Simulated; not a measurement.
A run. Input:

Input:
```yaml
crystal:
  lattice:
    - [0.0, 3.8508468198, 3.8508468198]
    - [3.8508468198, 0.0, 3.8508468198]
    - [3.8508468198, 3.8508468198, 0.0]
  atoms:
    - { symbol: La, position: [0.5, 0.5, 0.5] }
    - { symbol: La, position: [0.75, 0.75, 0.75] }
    - { symbol: Ir, position: [0.125, 0.125, 0.125] }
    - { symbol: Ir, position: [0.625, 0.125, 0.125] }
    - { symbol: Ir, position: [0.125, 0.125, 0.625] }
    - { symbol: Ir, position: [0.125, 0.625, 0.125] }
kpoints:
  mp_grid: { grid: [9, 9, 9] }
hamiltonian:
  xc: r2scan
  pseudopotentials: { kind: paw }
scf:
  occupations: { method: gaussian, width: 0.1 }
relax:
  f_tol: 0.01
  max_steps: 60
  cell: { stress_tol: 0.015 }
output: { eigenvalues: true }
```

Output (shortened):

```
Pseudopotential: La, paw, valence charge 11
Pseudopotential: Ir, paw, valence charge 17
Functional definition: r2SCAN
Crystal: 6 atoms, lattice volume = 114.209 Å³
Basis set: ecut = 500 eV, 2891 PW (Γ), exchange–correlation on 160×160×160 points (64 copies of the dense FFT grid, shifted against one another)
Bands: 54, of which v1, the nominal top of the filled ones, is band 45 counted from 1 (44 counted from 0)
Symmetry: 48 space group operations
Space group: Fd-3m (ITA 227), of the structure as read, at distance tolerance 4.9e-5 Å
k-points: 35 of 729
SCF iter   1: F=—  HF=-60328.884993 eV  |F-HF|=—  |Δ(HF+E_count)|=         —  Δρ=2.27e-2  dr2=1.33e0  dr2_τ=2.57e-1  ethr=1.77e-3  ⟨swp⟩=8.1  Hψ=7587  notcnv=0
preconditioner: auto → Kerker (q_TF=auto, 2.622 Å⁻¹)
SCF iter   2: F=—  HF=-60328.943750 eV  |F-HF|=—  |Δ(HF+E_count)|=   5.88e-2  Δρ=7.25e-3  dr2=1.47e-1  dr2_τ=3.20e-2  ethr=1.48e-3  ⟨swp⟩=3.6  Hψ=3224  notcnv=0  defer=109
SCF iter   3: F=—  HF=-60328.938993 eV  |F-HF|=—  |Δ(HF+E_count)|=   4.76e-3  Δρ=3.02e-3  dr2=1.83e-2  dr2_τ=6.44e-4  ethr=1.63e-4  ⟨swp⟩=2.9  Hψ=2508  notcnv=0  defer=109
SCF iter   4: F=—  HF=-60328.937476 eV  |F-HF|=—  |Δ(HF+E_count)|=   1.52e-3  Δρ=7.06e-4  dr2=1.04e-3  dr2_τ=1.90e-5  ethr=2.04e-5  ⟨swp⟩=2.5  Hψ=3249  notcnv=0  defer=109
SCF iter   5: F=—  HF=-60328.937506 eV  |F-HF|=—  |Δ(HF+E_count)|=   3.06e-5  Δρ=1.82e-4  dr2=3.44e-5  dr2_τ=3.52e-6  ethr=1.16e-6  ⟨swp⟩=2.0  Hψ=2922  notcnv=0  defer=109
SCF iter   6: F=—  HF=-60328.937521 eV  |F-HF|=—  |Δ(HF+E_count)|=   1.46e-5  Δρ=5.43e-5  dr2=5.34e-6  dr2_τ=4.38e-7  ethr=3.82e-8  ⟨swp⟩=2.0  Hψ=3158  notcnv=0  defer=109
SCF iter   7: F=—  HF=-60328.937523 eV  |F-HF|=—  |Δ(HF+E_count)|=   1.46e-6  Δρ=1.63e-5  dr2=5.59e-7  dr2_τ=4.83e-8  ethr=5.93e-9  ⟨swp⟩=2.0  Hψ=2695  notcnv=0  defer=109
SCF iter   8: F=-60328.937523 eV  HF=-60328.937523 eV  |F-HF|=6.96e-9  |Δ(HF+E_count)|=   5.93e-8  Δρ=2.75e-6  dr2=6.96e-9  dr2_τ=8.19e-10  ethr=1.11e-10  ⟨swp⟩=13.7  Hψ=9736  notcnv=0
SCF 1 converged in 8 iterations: F = -60328.937523 eV  dr2 = 6.96e-9
relax step   1: F+E_penalty+E_count = -60328.93752266 eV  Δ(F+E_penalty+E_count) = +0.000e0 eV  max|allowed force component| = 2.506e-18 eV/Å  Δτ_max = 0.0000 Å  P = +0.016 GPa  Ω = 114.209 Å³  (8 SCF iters, dr2 threshold 1.00e-7 eV, accepted)
Crystal: 6 atoms, lattice volume = 114.240 Å³
iter 1 solved again at ethr=7.00e-9 eV; its pass at ethr=3.10e-3 eV (dr2=6.30e-6 eV) is discarded
SCF iter   1: F=—  HF=-60328.937493 eV  |F-HF|=—  |Δ(HF+E_count)|=         —  Δρ=4.65e-5  dr2=5.94e-6  dr2_τ=8.83e-6  ethr=7.00e-9  ⟨swp⟩=2.1  Hψ=9104  notcnv=0
preconditioner: auto → Kerker (q_TF=auto, 2.622 Å⁻¹)
SCF iter   2: F=—  HF=-60328.937504 eV  |F-HF|=—  |Δ(HF+E_count)|=   1.03e-5  Δρ=1.46e-5  dr2=2.06e-7  dr2_τ=3.56e-7  ethr=6.59e-9  ⟨swp⟩=2.0  Hψ=2616  notcnv=0
SCF iter   3: F=—  HF=-60328.937504 eV  |F-HF|=—  |Δ(HF+E_count)|=   5.09e-8  Δρ=7.47e-6  dr2=8.04e-8  dr2_τ=2.98e-9  ethr=2.29e-10  ⟨swp⟩=2.1  Hψ=2749  notcnv=0
SCF iter   4: F=—  HF=-60328.937504 eV  |F-HF|=—  |Δ(HF+E_count)|=   8.85e-9  Δρ=2.26e-6  dr2=1.35e-8  dr2_τ=1.30e-9  ethr=8.93e-11  ⟨swp⟩=2.0  Hψ=2752  notcnv=0
SCF iter   5: F=-60328.937504 eV  HF=-60328.937504 eV  |F-HF|=6.55e-11  |Δ(HF+E_count)|=   1.17e-9  Δρ=4.20e-7  dr2=2.91e-10  dr2_τ=2.62e-11  ethr=1.00e-12  ⟨swp⟩=3.4  Hψ=7878  notcnv=0
SCF 2 converged in 5 iterations: F = -60328.937504 eV  dr2 = 2.91e-10
relax step   2: F+E_penalty+E_count = -60328.93750370 eV  Δ(F+E_penalty+E_count) = +1.896e-5 eV  max|allowed force component| = 5.638e-18 eV/Å  Δτ_max = 0.0000 Å  P = -0.035 GPa  Ω = 114.240 Å³  energy of the carried Pulay correction = -1.715e-5 eV  (5 SCF …
Crystal: 6 atoms, lattice volume = 114.219 Å³
iter 1 solved again at ethr=3.23e-9 eV; its pass at ethr=3.10e-3 eV (dr2=2.91e-6 eV) is discarded
SCF iter   1: F=—  HF=-60328.937513 eV  |F-HF|=—  |Δ(HF+E_count)|=         —  Δρ=3.15e-5  dr2=2.74e-6  dr2_τ=4.06e-6  ethr=3.23e-9  ⟨swp⟩=2.1  Hψ=9098  notcnv=0
preconditioner: auto → Kerker (q_TF=auto, 2.622 Å⁻¹)
SCF iter   2: F=—  HF=-60328.937518 eV  |F-HF|=—  |Δ(HF+E_count)|=   4.75e-6  Δρ=1.00e-5  dr2=9.37e-8  dr2_τ=1.65e-7  ethr=3.04e-9  ⟨swp⟩=2.0  Hψ=2616  notcnv=0
SCF iter   3: F=—  HF=-60328.937518 eV  |F-HF|=—  |Δ(HF+E_count)|=   2.39e-8  Δρ=5.13e-6  dr2=3.60e-8  dr2_τ=1.48e-9  ethr=1.04e-10  ⟨swp⟩=2.0  Hψ=2668  notcnv=0
SCF iter   4: F=—  HF=-60328.937518 eV  |F-HF|=—  |Δ(HF+E_count)|=   4.70e-9  Δρ=1.45e-6  dr2=5.83e-9  dr2_τ=5.62e-10  ethr=4.00e-11  ⟨swp⟩=2.2  Hψ=2861  notcnv=0
SCF iter   5: F=—  HF=-60328.937518 eV  |F-HF|=—  |Δ(HF+E_count)|=  6.62e-10  Δρ=2.30e-7  dr2=1.20e-10  dr2_τ=6.23e-12  ethr=6.48e-12  ⟨swp⟩=2.0  Hψ=2585  notcnv=0
SCF iter   6: F=—  HF=-60328.937518 eV  |F-HF|=—  |Δ(HF+E_count)|=  7.28e-12  Δρ=7.92e-8  dr2=5.82e-12  dr2_τ=5.31e-13  ethr=1.00e-12  ⟨swp⟩=1.2  Hψ=1900  notcnv=0
SCF iter   7: F=-60328.937518 eV  HF=-60328.937518 eV  |F-HF|=0.00e0  |Δ(HF+E_count)|=  7.28e-12  Δρ=1.62e-8  dr2=2.90e-13  dr2_τ=1.89e-14  ethr=1.00e-12  ⟨swp⟩=5.4  Hψ=8432  notcnv=0
SCF 3 converged in 7 iterations: F = -60328.937518 eV  dr2 = 2.90e-13
relax step   3: F+E_penalty+E_count = -60328.93751769 eV  Δ(F+E_penalty+E_count) = +4.965e-6 eV  max|allowed force component| = 6.843e-18 eV/Å  Δτ_max = 0.0000 Å  P =  0.000 GPa  Ω = 114.219 Å³  energy of the carried Pulay correction = -5.477e-6 eV  (7 SCF iters, accepted)
Crystal: 6 atoms, lattice volume = 114.219 Å³
iter 1 solved again at ethr=4.32e-6 eV; its pass at ethr=3.10e-3 eV (dr2=3.89e-3 eV) is discarded
SCF iter   1: F=—  HF=-60328.937528 eV  |F-HF|=—  |Δ(HF+E_count)|=         —  Δρ=8.86e-6  dr2=2.08e-8  dr2_τ=2.79e-8  ethr=4.32e-6  ⟨swp⟩=2.5  Hψ=10895  notcnv=0
preconditioner: auto → Kerker (q_TF=auto, 2.622 Å⁻¹)
SCF iter   2: F=—  HF=-60328.937535 eV  |F-HF|=—  |Δ(HF+E_count)|=   7.22e-6  Δρ=4.69e-6  dr2=5.34e-9  dr2_τ=3.85e-8  ethr=2.32e-11  ⟨swp⟩=4.0  Hψ=6547  notcnv=0
SCF iter   3: F=—  HF=-60328.937535 eV  |F-HF|=—  |Δ(HF+E_count)|=  3.64e-11  Δρ=3.23e-6  dr2=2.47e-9  dr2_τ=4.21e-9  ethr=5.93e-12  ⟨swp⟩=1.0  Hψ=1890  notcnv=0
SCF iter   4: F=—  HF=-60328.937535 eV  |F-HF|=—  |Δ(HF+E_count)|=  2.11e-10  Δρ=1.29e-6  dr2=4.21e-10  dr2_τ=6.17e-10  ethr=2.74e-12  ⟨swp⟩=1.7  Hψ=2971  notcnv=0
SCF iter   5: F=—  HF=-60328.937535 eV  |F-HF|=—  |Δ(HF+E_count)|=  2.91e-11  Δρ=1.27e-6  dr2=4.16e-10  dr2_τ=6.68e-10  ethr=1.00e-12  ⟨swp⟩=1.0  Hψ=1890  notcnv=0
SCF iter   6: F=—  HF=-60328.937535 eV  |F-HF|=—  |Δ(HF+E_count)|=    0.00e0  Δρ=8.70e-7  dr2=1.95e-10  dr2_τ=3.06e-10  ethr=1.00e-12  ⟨swp⟩=1.0  Hψ=1890  notcnv=0
SCF iter   7: F=—  HF=-60328.937535 eV  |F-HF|=—  |Δ(HF+E_count)|=  1.46e-11  Δρ=5.89e-7  dr2=8.95e-11  dr2_τ=1.39e-10  ethr=1.00e-12  ⟨swp⟩=1.0  Hψ=1890  notcnv=0
SCF iter   8: F=—  HF=-60328.937535 eV  |F-HF|=—  |Δ(HF+E_count)|=  4.37e-11  Δρ=2.90e-7  dr2=2.18e-11  dr2_τ=3.38e-11  ethr=1.00e-12  ⟨swp⟩=1.0  Hψ=1890  notcnv=0
SCF iter  10: F=-60328.937535 eV  HF=-60328.937535 eV  |F-HF|=0.00e0  |Δ(HF+E_count)|=    0.00e0  Δρ=3.25e-9  dr2=7.69e-15  dr2_τ=1.33e-15  ethr=1.00e-12  ⟨swp⟩=7.3  Hψ=8957  notcnv=0
SCF 4 converged in 10 iterations: F = -60328.937535 eV  dr2 = 7.69e-15
relax step   4: F+E_penalty+E_count = -60328.93753493 eV  Δ(F+E_penalty+E_count) = -1.724e-5 eV  max|allowed force component| = 1.070e-17 eV/Å  Δτ_max = 0.0000 Å  P = +0.000 GPa  Ω = 114.219 Å³  stress off target by 4.88e-5 GPa  SCF on the basis re-selected …
basis re-selected at this cell: Δ(F+E_penalty+E_count) = -1.724e-5 eV, ΔP = +0.000 GPa vs the last step
the relaxation is at rest under the 48 symmetry operations that the run kept from its start: a minimum is not shown …
SCF converged after 10 iterations
Stability not checked: this state was not tested for a lower state beside it, because too few of the mixer's solves of this state at the end of the SCF gave a …
Free energy (F): -60328.937535 eV
Harris-Foulkes:  -60328.937535 eV  (|F-HF|=0.00e0)
Internal energy: -60328.927655 eV  (E = F + TS)
E sigma→0 (E₀):  -60328.932595 eV
Entropy (-TS):   -0.009880 eV (-1.647 meV/atom)
Fermi energy:    19.526727 eV
--- Per-component energies (eV) ---
  E_band       = -647.799277
  E_kinetic    = 2885.099143
  E_local      = -6911.581928  (includes V_loc(G=0)·N_el)
  E_nonlocal   = 490.254436
  E_hartree    = 2768.123349
  E_xc         = -1288.951290
  E_vxc        = -1659.852592  (∫ρ·V_xc dr)
  E_paw        = -47876.749687  (= ΣΔE_a)
  E_vpaw       = -1088.145638  (= ΣTr[D̂ρ^β])
  E_aug_tail   = -0.000051  (compensation charges beyond the density's cutoff)
  E_vtau       = 100.180660  (kinetic-family band-sum trace: ∫τ·v_τ [+ j·A + Jᵃ·Aᵃ] dr)
  E_ewald      = -10393.991077
  E_core_change = -1.130549  (= ΣΔE_core)
  E_smearing   = -0.009880  (= −TS)
  E_closure    = 0.000000  (closes the sum)
  Σ components = -60328.937535   (vs F -60328.937535, Δ=0.00e0)
  [band-id]    e_kinetic+e_local+e_nonlocal+2·e_hartree+e_vxc+e_vpaw+e_augmentation_tail+e_vtau = -647.799273   (vs E_band -647.799277, Δ=4.13e-6)
--- Forces (eV/Å), atoms counted from 1 ---
  atom   1  La     0.00000000     0.00000000     0.00000000
  atom   2  La     0.00000000     0.00000000     0.00000000
  atom   3  Ir     0.00000000     0.00000000     0.00000000
  atom   4  Ir     0.00000000     0.00000000     0.00000000
  atom   5  Ir     0.00000000     0.00000000     0.00000000
  atom   6  Ir     0.00000000     0.00000000     0.00000000
  max |Σ_I F_I| component: 3.76e-18 eV/Å
--- Stress (GPa, compression-positive) ---
        0.000049       0.000000       0.000000
        0.000000       0.000049       0.000000
        0.000000       0.000000       0.000049
  P = ⅓ Tr σ = 0.0000 GPa (0.000 kbar)
--- Band table (eV; the first three rows and the last of 35) ---
  k-point 0: bands = ["-74.1573", "-74.1085", "-74.1085", "-74.1085", "-31.0224", "-30.5921", "-30.5921", "-30.5921", "-30.4191", "-30.4191", "-30.2205", "-30.2205", "-30.2205", "-30.1771", "-30.1771", "-30.1771", "-13.8881", "-13.3892", "2.3058", "2.3058", …
  k-point 1: bands = ["-74.1562", "-74.1096", "-74.1085", "-74.1085", "-31.0093", "-30.5911", "-30.5865", "-30.5865", "-30.4160", "-30.4160", "-30.2358", "-30.2233", "-30.2233", "-30.1833", "-30.1833", "-30.1771", "-13.8763", "-13.4010", "2.2976", "2.2976", …
  k-point 2: bands = ["-74.1531", "-74.1126", "-74.1085", "-74.1085", "-30.9739", "-30.5879", "-30.5721", "-30.5721", "-30.4058", "-30.4058", "-30.2777", "-30.2367", "-30.2367", "-30.1953", "-30.1953", "-30.1771", "-13.8437", "-13.4336", "2.2782", "2.2782", …
  k-point 34: bands = ["-74.1362", "-74.1297", "-74.1085", "-74.1085", "-30.7808", "-30.7081", "-30.4856", "-30.4847", "-30.3939", "-30.3763", "-30.3419", "-30.3198", "-30.2708", "-30.2418", "-30.2286", "-30.2198", "-13.6703", "-13.6066", "2.0402", "2.0980", …
--- Relaxed structure (3 steps of the walk, 2 accepted, 1 SCFs on fresh bases) ---
  F+E_penalty+E_count = -60328.93753493 eV   max|allowed force component| = 1.070e-17 eV/Å   (the final SCF, on the basis selected at the relaxed cell)
  cell:  # Å, volume = 114.2186 Å³
    - [0.0, 3.850959277999876, 3.850959277999876]
    - [3.850959277999876, 0.0, 3.850959277999876]
    - [3.850959277999876, 3.850959277999876, 0.0]
  atoms:
    - { symbol: La, position: [0.49999999999999994, 0.49999999999999994, 0.49999999999999994] }
    - { symbol: La, position: [0.7499999999999999, 0.7499999999999999, 0.7499999999999999] }
    - { symbol: Ir, position: [0.12499999999999999, 0.12499999999999999, 0.12499999999999999] }
    - { symbol: Ir, position: [0.625, 0.125, 0.125] }
    - { symbol: Ir, position: [0.12499999999999999, 0.12499999999999999, 0.625] }
    - { symbol: Ir, position: [0.125, 0.625, 0.125] }
```

Cost: around 100 core-seconds (rough) on shared cores.

The workflow started from a Materials Project entry (that database holds measured and hypothetical structures alike); the Crystallography Open Database files this formula in space group No. 227, but the cells were not matched. Its standing as an ambient phase is unchecked. Symmetry was held in the r²SCAN relaxation; its stability against distortions is not shown here. The run is not spin-polarised. Scalar-relativistic: spin–orbit coupling is off unless named, which matters more the heavier the elements.

Potentials: the later of the program's two PAW sets.

The program is a plane-wave DFT code.
